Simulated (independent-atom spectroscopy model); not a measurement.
# X-ray fluorescence of Ce₂Si₃

Material: Ce₂Si₃, density 5.351 g/cm³ (from a DFT-relaxed cell). Calculated with the Sherman equation for a thick sample under monochromatic light: primary fluorescence only, ideal detector. Only a fixed set of main lines is modelled (Kα, Kβ; from Sc Lℓ, Lη, Lα, Lβ1-4,6,15, Lγ1-3; from Gd Mα and Mβ, which are rough), and Siegbahn partners within 80 eV are merged at their weighted mean. Lines under 1 keV or 0.3 % are left out.

Input settings:

```yaml
task: "xrf"
elements: ["Ce", "Si"]
counts: [2, 3]
density: 5.351   # g/cm^3
photon_energy: 59.54   # keV
incidence_angle: 90   # deg
take_off_angle: 30   # deg
```

Conditions: 59.54 keV photons, incidence 90°, take-off 30° from the surface.

```
energy (keV)  assignment  relative intensity  depth (μm)
       4.838    Ce Lα1,2                0.43         3.2
      34.279      Ce Kα2                53.5          93
      34.720      Ce Kα1               100.0          95
      39.170      Ce Kβ3                12.2         110
      39.258      Ce Kβ1                23.8         120
      40.230      Ce Kβ2                 8.1         120
```

The depth is the 1/e sampling depth of each line in this geometry.

No peak is listed for Si: its lines are not excited, lie outside the range or fall under the cut.
